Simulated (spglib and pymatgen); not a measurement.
Cs(CoAs)2 in I4/mmm

Space group I4/mmm (No. 139); a = b = 3.784 Å, c = 15.010 Å, α = β = γ = 90.00°

```json
[
 {"atom": "Cs", "site": "2a", "symmetry": "4/mmm", "x": "0.0000", "y": "0.0000", "z": "0.0000"},
 {"atom": "Co", "site": "4d", "symmetry": "-4m2", "x": "0.0000", "y": "0.5000", "z": "0.2500"},
 {"atom": "As", "site": "4e", "symmetry": "4mm", "x": "0.0000", "y": "0.0000", "z": "0.3360"}
]
```

All Co atoms are moved by 0.15 Å along [111], the rest is kept.

### Question
Which space group has the crystal after this change?

### Answer
Monoclinic, point group m (order 2, from 16), Pearson symbol mS10. (No energy is implied.) Sites in one of the equivalent settings:

Space group Cm (No. 8); a = 5.351 Å, b = 5.351 Å, c = 7.968 Å, α = 90.00°, β = 109.62°, γ = 90.00°

```tsv
atom	site	symmetry	x	y	z
Cs	2a	m	0.0000	0.0000	0.0000
Co	4b	1	0.0000	0.2500	0.5188
As	2a	m	0.3360	0.0000	0.6720
As	2a	m	0.1640	0.5000	0.3280
```

Coordinates from mp-1206830 of the Materials Project (computed, not measured). By spglib and pymatgen, symprec 0.01 Å.
